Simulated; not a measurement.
Nb$_{3}$Cl$_{8}$:
```
Nb3Cl8
1.0
    6.75399     0.00000     0.00000
   -3.37700     5.84913     0.00000
    0.00000     0.00000    12.42721
Nb Cl
6 16
Direct
  0.52873   0.05747   0.24631
  0.47127   0.94253   0.75369
  0.94253   0.47127   0.24631
  0.05747   0.52873   0.75369
  0.52873   0.47127   0.24631
  0.47127   0.52873   0.75369
  0.66667   0.33333   0.09872
  0.33333   0.66667   0.90128
  0.33333   0.66667   0.35468
  0.66667   0.33333   0.64532
  0.67059   0.83530   0.13833
  0.32941   0.16470   0.86167
  0.16470   0.83530   0.13833
  0.83530   0.16470   0.86167
  0.16470   0.32941   0.13833
  0.83530   0.67059   0.86167
  0.33751   0.16875   0.37866
  0.66249   0.83125   0.62134
  0.83125   0.16875   0.37866
  0.16875   0.83125   0.62134
  0.83125   0.66249   0.37866
  0.16875   0.33751   0.62134
```

Relaxed with r²SCAN+D4. Special points in fractions of this cell's reciprocal vectors: Γ (0.000, 0.000, 0.000); M (0.500, 0.000, 0.000); K (0.333, 0.333, 0.000); A (0.000, 0.000, 0.500); L (0.500, 0.000, 0.500); H (0.333, 0.333, 0.500).

Question: List the band energies nearest the Fermi level at these points for DFT-r²SCAN+D4 with PAW potentials.

Answer: In eV from the Fermi level; about four levels below and three above (degenerate sets whole), none deeper than 8.9 eV; points with the same levels are listed once.

| k | below | above |
|---|---|---|
| Γ | -1.37 -1.37 -1.28 -1.28 | 0.05 0.26 0.99 0.99 |
| M | -1.27 -1.19 -0.08 -0.04 | 1.06 1.07 1.17 |
| K | -1.28 -1.28 -0.02 -0.02 | 0.91 0.97 1.30 1.30 |
| A | -1.35 -1.35 -1.30 -1.30 | 0.15 0.18 0.98 0.98 |
| L | -1.23 -1.23 -0.07 -0.05 | 1.05 1.07 1.17 |
| H | -1.29 -1.29 -0.01 -0.01 | 0.93 0.95 1.31 1.31 |

Space group P-3m1. The first step of the workflow began from a Materials Project structure, measured or hypothetical; the Crystallography Open Database copy checked does not list it. Whether it is the stable phase at ambient conditions was not checked. The cell was relaxed with r²SCAN+D4 under the symmetry of its start; its stability against distortions is not shown here. No spin polarisation was allowed, though each Nb$_{3}$ trimer holds one unpaired electron: the half-filled flat bands at the Fermi level make this run a metal, whereas the real material is a Mott insulator. Scalar-relativistic: spin–orbit coupling is off unless named, which matters more the heavier the elements.

Potentials: the earlier of the program's two PAW sets. The files were generated under PBE; for other functionals the program regenerates the frozen cores, and for LDA and PBEsol the local potential too.
